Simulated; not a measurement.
ZrC (anti-NiAs type, P6_3/mmc, with C on the Ni sites and Zr on the As sites) at seven volumes, plane-wave PAW r²SCAN, shape and atoms relaxed at each. One row is withheld.

| V (Å³/atom) | P (GPa) |
|---|---|
| 11.866 | 25.85 |
| 12.258 | 15.90 |
| 12.649 | 7.35 |
| 13.040 | 0.00 |
| 13.431 | ? |
| 13.822 | -11.73 |
| 14.214 | -16.38 |

Task: Fit the shown pressures and predict the withheld one.

Result: Third-order Birch–Murnaghan: P = (3/2)B₀(x^(7/2) − x^(5/2))[1 + (3/4)(B′ − 4)(x − 1)] with x = (V₀/V)^(2/3). Least squares on the six rows gives V₀ = 13.041 Å³/atom, B₀ = 226.4 GPa, B′ = 4.04. At V = 13.431, x = 0.9805 and P = -6.29 GPa. The run itself gave -6.31 GPa.

The first step of the workflow began from a Materials Project structure, measured or hypothetical; the Crystallography Open Database copy checked does not list it. It is not the phase usual at ambient conditions (space group No. 225). The cell was relaxed with r²SCAN under the symmetry of its start; whether a distortion lowers the energy is not shown. No spin polarisation was allowed.

Potentials: the later of the program's two PAW sets.
